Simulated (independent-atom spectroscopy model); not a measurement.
Simulated: angle-resolved photoelectron peak ratio of a uniform film on a substrate, with effective attenuation lengths from TPP-2M inelastic mean free paths (nominal band gaps) corrected for elastic scattering by the single-scattering albedo, Dirac-Hartree-Slater cross sections, magic-angle geometry in the dipole approximation. Angles are from the surface normal. Film HfN (12.51 g/cm³) on GaAs (5.32 g/cm³), photon energy 9251.7 eV, peaks Hf 3p3/2 (film) and As 2s (substrate).

Attenuation lengths: 6.84 nm for the film peak in the film, 7.34 nm for the substrate peak in the film and 11.0 nm in the substrate.

Question: The model is R = R∞·[1 − exp(−d/(L_f cos θ))]/exp(−d/(L_s cos θ)), with L_f and L_s the lengths of the film and substrate peaks in the film, and R∞ = 3.352 the ratio of the two bulk signals. How thick is the film?

| emission angle (°) | film/substrate ratio |
| --- | --- |
| 0 | 7.30 |
| 10 | 7.49 |
| 20 | 8.10 |
| 30 | 9.33 |
| 40 | 11.7 |
| 45 | 13.6 |
| 50 | 16.5 |
| 55 | 21.2 |

Answer: d = 8.3 nm. At normal emission 1 − exp(−d/L_f) = 0.703 and exp(−d/L_s) = 0.323, which gives R ≈ 7.30.
